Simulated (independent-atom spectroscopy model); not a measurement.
Simulated microprobe data: single-scattering Monte Carlo (8000 tracks, Dirac elastic cross sections, Joy-Luo stopping), k-ratios against notional pure-element standards, absorption on the way out, no fluorescence or Coster-Kronig feeding. H to Be give no line.

Q: At 20 keV and take-off angle 40° a compound of density 11.396 g/cm³ gives the k-ratios Y Lα 0.245, Au Mα 0.633. It holds only these elements. What is its simplest formula?

A: The composition follows by iterating the matrix correction: Y₃Au₄, with mass fractions Y 25.3 %, Au 74.7 %. The matrix corrections, mass fraction over k-ratio, are Y 1.03, Au 1.18; the escaping fractions of the generated X-rays are Y 0.63, Au 0.59.

Run: 0.89 s of CPU time on 1 thread of Intel(R) Xeon(R) Processor @ 2.60GHz (shared host), peak memory 0.87 GiB. The time includes the standards where they had not yet been cached.
